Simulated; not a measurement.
### Question
Al2Au (fluorite or antifluorite type, Fm-3m) is relaxed with DFT-r²SCAN with PAW potentials. What lattice parameters of the conventional cell result?

### Answer
a = 6.010 Å.

Symmetry was held in the r²SCAN relaxation; of distortions, only those at the zone centre were tested. Scalar-relativistic: spin–orbit coupling is off unless named, which matters more the heavier the elements.

Potentials: the later of the program's two PAW sets.
